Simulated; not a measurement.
Polymorphs of GaAs, each relaxed with the unnamed program at the PBEsol level (PAW):

A: P4_2/mnm, a = b = 6.9157 Å, c = 4.0036 Å, α = β = γ = 90.00°

B: rock salt (Fm-3m), a = b = c = 5.304 Å, α = β = γ = 90.00°

C: P6_422, a = 4.0182 Å, b = 4.0182 Å, c = 8.7813 Å, α = 90.00°, β = 90.00°, γ = 120.00°

D: P6_3mc, a = b = 3.994 Å, c = 13.104 Å, α = β = 90.00°, γ = 120.00°

E: wurtzite (P6_3mc), a = b = 3.9883 Å, c = 6.5728 Å, α = β = 90.00°, γ = 120.00°

### Question
Rank these by energy per atom at 0 K (lowest first), as PBEsol gives it.

### Answer
D (+0 meV/atom), E (+6 meV/atom), A (+76 meV/atom), C (+158 meV/atom), B (+265 meV/atom)

### Question
Give each one's gap.

### Answer
A 0.48 eV; B no gap; C no gap; D 0.43 eV; E 0.43 eV.

Typed or built starts, not in the databases checked: A; B; C. Not the usual ambient phase: A; B; C; D; E. All cells were relaxed under the symmetry of their starts (and spin orders); stability against distortions was not tested throughout. Scalar-relativistic: spin–orbit coupling is off unless named, which matters more the heavier the elements.

Energies hold the estimated change up to a 700 eV cutoff; steps of a few meV lie near the error of the meshes.

Potentials: the later of the program's two PAW sets.
